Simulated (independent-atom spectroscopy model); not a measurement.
X-ray fluorescence of LiCr₂P₂O₈

Material: LiCr₂P₂O₈, density 3.525 g/cm³ (from a DFT-relaxed cell). Calculated with the Sherman equation for a thick sample under monochromatic light: primary fluorescence only, ideal detector. Only a fixed set of main lines is modelled (Kα, Kβ; from Sc Lℓ, Lη, Lα, Lβ1-4,6,15, Lγ1-3; from Gd Mα and Mβ, which are rough), and Siegbahn partners within 80 eV are merged at their weighted mean. Lines under 1 keV or 0.3 % are left out.

Conditions: 22.163 keV photons, incidence 60°, take-off 40° from the surface.

| energy (keV) | assignment | relative intensity | depth (μm) |
| --- | --- | --- | --- |
| 2.010 | P Kα1,2 | 0.45 | 2.3 |
| 5.412 | Cr Kα1,2 | 100.0 | 19 |
| 5.947 | Cr Kβ1,3 | 16.5 | 24 |

The depth is the 1/e sampling depth of each line in this geometry.

Q: How do the shares of the listed intensity compare with the atomic fractions?

A: Cr: 99.6 % of the intensity, 15.4 % of the atoms; P: 0.4 % of the intensity, 15.4 % of the atoms. Excitation, fluorescence yield and absorption in the matrix differ from line to line. No peak is listed for Li, O (not excited, outside the range or under the cut).
